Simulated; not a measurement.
One crystal and one scan (energy against volume) at two levels, PBEsol (plane waves to 420 eV, PAW, scalar-relativistic) and PBE (plane waves to 420 eV, PAW, scalar-relativistic), each from its own relaxed cell and on its own mesh. The cell shown is that of PBEsol.

hypothetical B (space group Cmce)

```yaml
crystal:
  lattice:
    - [1.46268, -2.65317, 0.00000]
    - [1.46268, 2.65317, 0.00000]
    - [0.00000, 0.00000, 3.24895]
  atoms:
    - { symbol: B, position: [0.34382, 0.65618, 0.58998] }
    - { symbol: B, position: [0.65618, 0.34382, 0.41002] }
    - { symbol: B, position: [0.84382, 0.15618, 0.91002] }
    - { symbol: B, position: [0.15618, 0.84382, 0.08998] }
```

E(V) scan at fixed shape, V₀ the volume above. The atoms relax within the cell's symmetry.

The energy includes the smearing's −TS. B was placed on the given prototype; in this space group it isn't among the measured cells at hand, so it is a hypothetical phase, unless it forms under other conditions; the measured ambient cells at hand have space group No. 166. B was relaxed with its symmetry unable to fall. With the shape held, the modulus is that of even scaling; a crystal free to change shape is softer. Percentages come from the unrounded values. Both scans cover V/V₀ from 0.940 to 1.060.

Results of PBEsol:

```
Item                                                                         Value
---------------------------------------------------------------------------  -----
Lattice constant a (Å)                                                       2.925
Lattice constant b (Å)                                                       5.306
Lattice constant c (Å)                                                       3.249
Relaxed volume (Å³/atom)                                                      6.30
Pressure at the smallest volume (GPa)                                         18.6
Bulk modulus at fixed cell shape B₀ (third-order Birch-Murnaghan fit) (GPa)  269.7
Pressure for 5 % compression (fit) (GPa)                                      15.1
```

Q: What does PBE give for the same quantities?

A: 
```
quantity                                                                       PBE     PBEsol − PBE
---------------------------------------------------------------------------  -----  ---------------
Lattice constant a (Å)                                                       2.938  -0.013 (-0.4 %)
Lattice constant b (Å)                                                       5.324  -0.018 (-0.3 %)
Lattice constant c (Å)                                                       3.264  -0.015 (-0.5 %)
Relaxed volume (Å³/atom)                                                      6.38   -0.08 (-1.2 %)
Pressure at the smallest volume (GPa)                                         18.1      +0.5 (+3 %)
Bulk modulus at fixed cell shape B₀ (third-order Birch-Murnaghan fit) (GPa)  262.6    +7.1 (+2.7 %)
Pressure for 5 % compression (fit) (GPa)                                      14.8      +0.3 (+3 %)
```

PBEsol gives the higher value for: pressure at the smallest volume; bulk modulus at fixed cell shape B₀; pressure for 5 % compression. PBEsol gives the lower value for: lattice constant a; lattice constant b; lattice constant c; relaxed volume.

(Under strain, the slope of the energy per volume gives the stress and its curvature an elastic modulus.)
